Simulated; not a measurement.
A run. Input:

Input:
```yaml
crystal:
  lattice:
    - [2.6748576776, 0.0, 0.0]
    - [-1.3374288388, 2.3164947003, 0.0]
    - [0.0, 0.0, 4.2258728757]
  atoms:
    - { symbol: Ru, position: [0.3333333333, 0.6666666667, 0.75] }
    - { symbol: Ru, position: [0.6666666667, 0.3333333333, 0.25] }
kpoints:
  mp_grid: { grid: [17, 17, 10] }
  band_path:
    path:
      - [[0.0, 0.0, 0.0], [0.5, 0.0, 0.0], [0.3333333333, 0.3333333333, 0.0], [0.0, 0.0, 0.0], [0.0, 0.0, 0.5], [0.5, 0.0, 0.5], [0.3333333333, 0.3333333333, 0.5], [0.0, 0.0, 0.5]]  # Γ-M-K-Γ-A-L-H-A
      - [[0.5, 0.0, 0.5], [0.5, 0.0, 0.0]]  # L-M
      - [[0.3333333333, 0.3333333333, 0.5], [0.3333333333, 0.3333333333, 0.0]]  # H-K
    npoints: 12
basis: { xc_grid: 2 }
hamiltonian:
  xc: lda
  pseudopotentials: { paw: { folder: ./paw }, kind: paw }
scf:
  n_extra_bands: 8
  convergence: { dr2_threshold: 0.0000000001 }
  occupations: { method: gaussian, width: 0.1 }
checkpoint: { write: metal.run }
output:
  forces: true
  stress: true
  eigenvalues: true
  cutoff_correction: 700 eV
  dos:
    e_range: [-15.0, 12.0]
    de: 0.05
    nscf_kmesh: { grid: [27, 27, 15] }
    projected: { site_lists: { cell: [Ru] } }
```

Output (shortened):

```
Pseudopotential: Ru, paw, valence charge 16
Functional definition: SPW92
Crystal: 2 atoms, lattice volume = 26.185 Å³
Basis set: ecut = 420 eV, 537 PW (Γ), exchange–correlation on 36×36×60 points (8 copies of the dense FFT grid, shifted against one another)
Bands: 24, of which v1, the nominal top of the filled ones, is band 16 counted from 1 (15 counted from 0)
Symmetry: 24 space group operations
Space group: P63/mmc (ITA 194), of the structure as read, at distance tolerance 3.0e-5 Å
k-points: 198 of 2890
SCF iter   1: F=—  HF=-11518.148319 eV  |F-HF|=—  |Δ(HF+E_count)|=         —  Δρ=1.32e-1  dr2=4.24e0  ethr=3.10e-3  ⟨swp⟩=5.0  Hψ=19889  notcnv=0  defer=17
preconditioner: auto → none
SCF iter   2: F=—  HF=-11517.134101 eV  |F-HF|=—  |Δ(HF+E_count)|=    1.01e0  Δρ=7.46e-2  dr2=1.35e0  ethr=3.10e-3  ⟨swp⟩=2.7  Hψ=8974  notcnv=0  defer=632
SCF iter   3: F=—  HF=-11516.661497 eV  |F-HF|=—  |Δ(HF+E_count)|=   4.73e-1  Δρ=3.91e-3  dr2=2.24e-3  ethr=3.10e-3  ⟨swp⟩=2.1  Hψ=6711  notcnv=0  defer=632
SCF iter   4: F=—  HF=-11516.661812 eV  |F-HF|=—  |Δ(HF+E_count)|=   3.15e-4  Δρ=4.44e-4  dr2=2.46e-5  ethr=7.00e-6  ⟨swp⟩=2.8  Hψ=9465  notcnv=0  defer=613
SCF iter   5: F=—  HF=-11516.661817 eV  |F-HF|=—  |Δ(HF+E_count)|=   5.65e-6  Δρ=9.55e-5  dr2=1.43e-6  ethr=7.68e-8  ⟨swp⟩=2.5  Hψ=7298  notcnv=0  defer=613
SCF iter   6: F=—  HF=-11516.661816 eV  |F-HF|=—  |Δ(HF+E_count)|=   1.15e-6  Δρ=2.43e-5  dr2=7.69e-8  ethr=4.46e-9  ⟨swp⟩=2.0  Hψ=6673  notcnv=0  defer=613
SCF iter   7: F=—  HF=-11516.661816 eV  |F-HF|=—  |Δ(HF+E_count)|=   3.38e-8  Δρ=2.08e-6  dr2=7.61e-10  ethr=2.40e-10  ⟨swp⟩=2.6  Hψ=7451  notcnv=0  defer=613
SCF iter   8: F=-11516.661816 eV  HF=-11516.661816 eV  |F-HF|=7.28e-12  |Δ(HF+E_count)|=  9.46e-11  Δρ=1.18e-7  dr2=2.62e-12  ethr=1.00e-12  ⟨swp⟩=9.1  Hψ=21815  notcnv=0
SCF 1 converged in 8 iterations: F = -11516.661816 eV  dr2 = 2.62e-12
NSCF: frozen V_eff on 111 k-points
NSCF: frozen V_eff on 600 k-points
SCF converged after 8 iterations
Free energy (F): -11516.661816 eV
Harris-Foulkes:  -11516.661816 eV  (|F-HF|=7.28e-12)
Internal energy: -11516.650734 eV  (E = F + TS)
E sigma→0 (E₀):  -11516.656275 eV
Entropy (-TS):   -0.011082 eV (-5.541 meV/atom)
Estimated correction to a cutoff of 700 eV: -0.006228 eV
Fermi energy:    24.090572 eV
--- Per-component energies (eV) ---
  E_band       = -90.670246
  E_kinetic    = 923.778822
  E_local      = -2473.764516  (includes V_loc(G=0)·N_el)
  E_nonlocal   = 835.918175
  E_hartree    = 816.351252
  E_xc         = -339.788222
  E_vxc        = -431.268859  (∫ρ·V_xc dr)
  E_paw        = -6763.769361  (= ΣΔE_a)
  E_vpaw       = -578.037539  (= ΣTr[D̂ρ^β])
  E_aug_tail   = 0.001065  (compensation charges beyond the density's cutoff)
  E_ewald      = -4516.521320
  E_core_change = 1.143369  (= ΣΔE_core)
  E_smearing   = -0.011082  (= −TS)
  E_closure    = 0.000000  (closes the sum)
  Σ components = -11516.661816   (vs F -11516.661816, Δ=0.00e0)
  [band-id]    e_kinetic+e_local+e_nonlocal+2·e_hartree+e_vxc+e_vpaw+e_augmentation_tail = -90.670346   (vs E_band -90.670246, Δ=-9.96e-5)
--- Forces (eV/Å), atoms counted from 1 ---
  atom   1  Ru     0.00000000     0.00000000     0.00000000
  atom   2  Ru     0.00000000     0.00000000     0.00000000
  max |Σ_I F_I| component: 1.39e-17 eV/Å
--- Stress (GPa, compression-positive) ---
       -0.010683       0.000000       0.000000
        0.000000      -0.010683       0.000000
        0.000000       0.000000      -0.003744
  P = ⅓ Tr σ = -0.0084 GPa (-0.084 kbar)
--- Band table (eV; the first three rows and the last of 198) ---
  k-point 0: bands = ["-49.0073", "-48.7639", "-19.6143", "-18.5580", "-18.5580", "-18.3648", "-18.3648", "-18.3101", "15.8099", "17.5374", "21.3013", "21.3013", "21.5108", "22.0323", "22.0323", "22.5827", "22.5827", "25.3301", "25.3301", "25.4106", …
  k-point 1: bands = ["-49.0014", "-48.7700", "-19.5839", "-18.5534", "-18.5534", "-18.3696", "-18.3696", "-18.3437", "15.9270", "17.5784", "21.2278", "21.2278", "21.4511", "21.9606", "21.9606", "22.7507", "22.7507", "25.0233", "25.3395", "25.3395", …
  k-point 2: bands = ["-48.9844", "-48.7876", "-19.4953", "-18.5398", "-18.5398", "-18.4408", "-18.3834", "-18.3834", "16.2642", "17.6895", "21.0990", "21.0990", "21.2926", "21.7740", "21.7740", "23.1540", "23.1540", "24.0744", "25.3342", "25.3342", …
  k-point 197: bands = ["-48.7462", "-48.7462", "-19.3517", "-19.3517", "-19.0327", "-19.0327", "-18.5358", "-18.5358", "19.0161", "19.0161", "19.8039", "19.8039", "21.2109", "21.2109", "22.8385", "22.8385", "25.3966", "25.3966", "32.4721", "32.4721", …
```

Cost: very roughly 23 core-seconds on shared cores.

Space group P6_3/mmc (hcp (Mg type)). The LDA relaxation kept the symmetry of its start. The run is not spin-polarised. Scalar-relativistic: spin–orbit coupling is off unless named, which matters more the heavier the elements.

Potentials: the earlier of the program's two PAW sets. The files were generated under PBE; for other functionals the program regenerates the frozen cores, and for LDA and PBEsol the local potential too.

The program is a plane-wave DFT code.
